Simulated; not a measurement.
Input:

Input:
```yaml
crystal:
  lattice:
    - [10.6326575939, 0.0, 0.0]
    - [0.0, 3.7595586686, 0.0]
    - [0.0, 0.0, 3.7569632151]
  atoms:
    - { symbol: La, position: [0.1237044299, 0.25, 0.2606115208] }
    - { symbol: La, position: [0.3762955701, 0.75, 0.7606115208] }
    - { symbol: La, position: [0.8762955701, 0.75, 0.7393884792] }
    - { symbol: La, position: [0.6237044299, 0.25, 0.2393884792] }
    - { symbol: N, position: [0.8800128369, 0.25, 0.2745743249] }
    - { symbol: N, position: [0.6199871631, 0.75, 0.7745743249] }
    - { symbol: N, position: [0.1199871631, 0.75, 0.7254256751] }
    - { symbol: N, position: [0.3800128369, 0.25, 0.2254256751] }
kpoints:
  mp_grid: { grid: [3, 7, 7] }
  band_path:
    path:
      - [[0.0, 0.0, 0.0], [0.5, 0.0, 0.0], [0.5, 0.5, 0.0], [0.0, 0.5, 0.0], [0.0, 0.0, 0.0], [0.0, 0.0, 0.5], [0.5, 0.0, 0.5], [0.5, 0.5, 0.5], [0.0, 0.5, 0.5], [0.0, 0.0, 0.5]]  # Γ-X-S-Y-Γ-Z-U-R-T-Z
      - [[0.5, 0.0, 0.0], [0.5, 0.0, 0.5]]  # X-U
      - [[0.0, 0.5, 0.0], [0.0, 0.5, 0.5]]  # Y-T
      - [[0.5, 0.5, 0.0], [0.5, 0.5, 0.5]]  # S-R
      - [VBM, CBM]
    npoints: 9
basis: { xc_grid: 2 }
hamiltonian:
  xc: pbe
  pseudopotentials: { paw: { folder: ./paw }, kind: paw }
scf:
  n_extra_bands: 16
  convergence: { dr2_threshold: 0.0000000001 }
  occupations: { method: fixed }
checkpoint: { write: static.run }
output:
  forces: true
  stress: true
  eigenvalues: true
  cutoff_correction: 700 eV
  dos:
    e_range: [-15.0, 12.0]
    de: 0.05
    nscf_kmesh: { grid: [4, 11, 11] }
    projected: { site_lists: { cell: [La, N] } }
```

Output (shortened):

```
La: projections on atomic orbitals take those of the free atom [Kr 4d10] 4f0 5s2 5p6 5d1 6s2, of charge +0.00 (hamiltonian.pseudopotentials.projection_atoms) …
Pseudopotential: La, paw, valence charge 11
Pseudopotential: N, paw, valence charge 5
Functional definition: PBE
Crystal: 8 atoms, lattice volume = 150.181 Å³
Basis set: ecut = 420 eV, 2923 PW (Γ), exchange–correlation on 144×54×54 points (8 copies of the dense FFT grid, shifted against one another)
Bands: 48, of which v1, the nominal top of the filled ones, is band 32 counted from 1 (31 counted from 0)
Symmetry: 8 space group operations
Space group: Pnma (ITA 62), of the structure as read, at distance tolerance 5.3e-5 Å
k-points: 32 of 147
SCF iter   1: F=—  HF=-26547.606074 eV  |F-HF|=—  |Δ(HF+E_count)|=         —  Δρ=3.37e-2  dr2=2.20e0  ethr=3.10e-3  ⟨swp⟩=3.4  Hψ=5553  notcnv=0  defer=398
preconditioner: auto → Resta (q_TF=auto, 2.367 Å⁻¹)
SCF iter   2: F=—  HF=-26547.436780 eV  |F-HF|=—  |Δ(HF+E_count)|=   1.69e-1  Δρ=2.46e-2  dr2=6.11e-1  ethr=3.10e-3  ⟨swp⟩=2.4  Hψ=2263  notcnv=0  defer=414
SCF iter   3: F=—  HF=-26547.459538 eV  |F-HF|=—  |Δ(HF+E_count)|=   2.28e-2  Δρ=1.22e-2  dr2=3.70e-1  ethr=9.55e-4  ⟨swp⟩=2.6  Hψ=1742  notcnv=0  defer=419
SCF iter   4: F=—  HF=-26547.441639 eV  |F-HF|=—  |Δ(HF+E_count)|=   1.79e-2  Δρ=1.76e-3  dr2=4.22e-3  ethr=5.78e-4  ⟨swp⟩=2.5  Hψ=1651  notcnv=0  defer=442
SCF iter   5: F=—  HF=-26547.445570 eV  |F-HF|=—  |Δ(HF+E_count)|=   3.93e-3  Δρ=3.50e-4  dr2=1.56e-4  ethr=6.60e-6  ⟨swp⟩=2.9  Hψ=1897  notcnv=0  defer=448
SCF iter   6: F=—  HF=-26547.445718 eV  |F-HF|=—  |Δ(HF+E_count)|=   1.48e-4  Δρ=6.46e-5  dr2=5.30e-6  ethr=2.44e-7  ⟨swp⟩=2.1  Hψ=2227  notcnv=0  defer=447
SCF iter   7: F=—  HF=-26547.445831 eV  |F-HF|=—  |Δ(HF+E_count)|=   1.12e-4  Δρ=1.18e-5  dr2=1.24e-7  ethr=8.28e-9  ⟨swp⟩=2.0  Hψ=2437  notcnv=0  defer=400
SCF iter   8: F=—  HF=-26547.445831 eV  |F-HF|=—  |Δ(HF+E_count)|=   2.55e-7  Δρ=1.82e-6  dr2=5.94e-9  ethr=1.94e-10  ⟨swp⟩=2.0  Hψ=2196  notcnv=0  defer=400
SCF iter  10: F=-26547.445831 eV  HF=-26547.445831 eV  |F-HF|=7.28e-12  |Δ(HF+E_count)|=  1.78e-10  Δρ=9.92e-8  dr2=2.42e-11  ethr=1.00e-12  ⟨swp⟩=17.8  Hψ=10374  notcnv=0
SCF 1 converged in 10 iterations: F = -26547.445831 eV  dr2 = 2.42e-11
NSCF: frozen V_eff on 64 k-points
NSCF: frozen V_eff on 64 k-points
NSCF: frozen V_eff on 64 k-points
NSCF: frozen V_eff on 64 k-points
NSCF: frozen V_eff on 28 k-points
NSCF: frozen V_eff on 14 k-points
NSCF: frozen V_eff on 25 k-points
NSCF: frozen V_eff on 17 k-points
NSCF: frozen V_eff on 14 k-points
NSCF: frozen V_eff on 122 k-points
NSCF: frozen V_eff on 108 k-points
SCF converged after 10 iterations
Free energy (F): -26547.445831 eV
Harris-Foulkes:  -26547.445831 eV  (|F-HF|=7.28e-12)
Internal energy: -26547.445831 eV  (E = F + TS)
E sigma→0 (E₀):  -26547.445831 eV
Estimated correction to a cutoff of 700 eV: -0.011310 eV
Fermi energy:    11.483664 eV
--- Per-component energies (eV) ---
  E_band       = 6.524933
  E_kinetic    = 1249.226081
  E_local      = -1580.447036  (includes V_loc(G=0)·N_el)
  E_nonlocal   = 491.123911
  E_hartree    = 550.970270
  E_xc         = -811.222216
  E_vxc        = -883.636302  (∫ρ·V_xc dr)
  E_paw        = -22176.902654  (= ΣΔE_a)
  E_vpaw       = -371.685604  (= ΣTr[D̂ρ^β])
  E_aug_tail   = 0.003298  (compensation charges beyond the density's cutoff)
  E_ewald      = -4270.197484
  E_smearing   =  0.000000  (= −TS)
  E_closure    = 0.000000  (closes the sum)
  Σ components = -26547.445831   (vs F -26547.445831, Δ=0.00e0)
  [band-id]    e_kinetic+e_local+e_nonlocal+2·e_hartree+e_vxc+e_vpaw+e_augmentation_tail = 6.524889   (vs E_band 6.524933, Δ=-4.41e-5)
--- Forces (eV/Å), atoms counted from 1 ---
  atom   1  La     0.00018153     0.00000000    -0.00104696
  atom   2  La    -0.00018153     0.00000000    -0.00104696
  atom   3  La    -0.00018153     0.00000000     0.00104696
  atom   4  La     0.00018153     0.00000000     0.00104696
  atom   5  N     -0.00060615     0.00000000    -0.00073747
  atom   6  N      0.00060615     0.00000000    -0.00073747
  atom   7  N      0.00060615     0.00000000     0.00073747
  atom   8  N     -0.00060615     0.00000000     0.00073747
  max |Σ_I F_I| component: 4.34e-19 eV/Å
--- Stress (GPa, compression-positive) ---
       -0.012246       0.000000       0.000000
        0.000000      -0.014442       0.000000
        0.000000       0.000000      -0.008057
  P = ⅓ Tr σ = -0.0116 GPa (-0.116 kbar)
--- Band table (eV; the first three rows and the last of 32) ---
  k-point 0: bands = ["-19.7442", "-19.6088", "-19.5892", "-19.4516", "-4.2148", "-3.9612", "-3.8666", "-3.3533", "-3.3498", "-3.1238", "-3.1062", "-3.1011", "-3.0650", "-2.8039", "-2.7978", "-2.7948", "-0.4919", "-0.3414", "0.3506", "0.4526", "9.5144", …
  k-point 1: bands = ["-19.7165", "-19.5934", "-19.5754", "-19.4514", "-4.1766", "-4.1557", "-4.1055", "-3.6620", "-3.3025", "-3.2350", "-3.0718", "-3.0655", "-3.0384", "-3.0293", "-2.8482", "-2.7971", "-0.1855", "0.0236", "0.5711", "0.6657", "9.3848", …
  k-point 2: bands = ["-19.6455", "-19.5581", "-19.5444", "-19.4591", "-4.6096", "-4.5921", "-4.1669", "-3.9852", "-3.8245", "-3.1704", "-3.0586", "-3.0039", "-2.9781", "-2.9743", "-2.9633", "-2.8115", "0.3956", "0.6156", "1.0208", "1.0906", "8.9520", …
  k-point 31: bands = ["-19.4653", "-19.4614", "-19.4530", "-19.4511", "-4.2364", "-4.2148", "-4.1260", "-4.0108", "-3.9407", "-3.7231", "-3.5717", "-3.5061", "-3.3844", "-3.3733", "-3.3077", "-3.2808", "-0.1348", "-0.1172", "0.2678", "0.2690", "9.9134", …
```

Cost: roughly 4 core-minutes on shared cores.

The start of the workflow was typed in or built on a structure type; neither database checked (COD, Materials Project) lists it. COD files the formula under space group No. 225, so this cell is another polymorph or a model. Whether it is the stable phase at ambient conditions was not checked. The PBE relaxation kept the symmetry of its start; whether a distortion lowers the energy is not shown. Spin–orbit coupling is left out wherever it is not named.

Potentials: the earlier of the program's two PAW sets.

The program is a plane-wave DFT code.
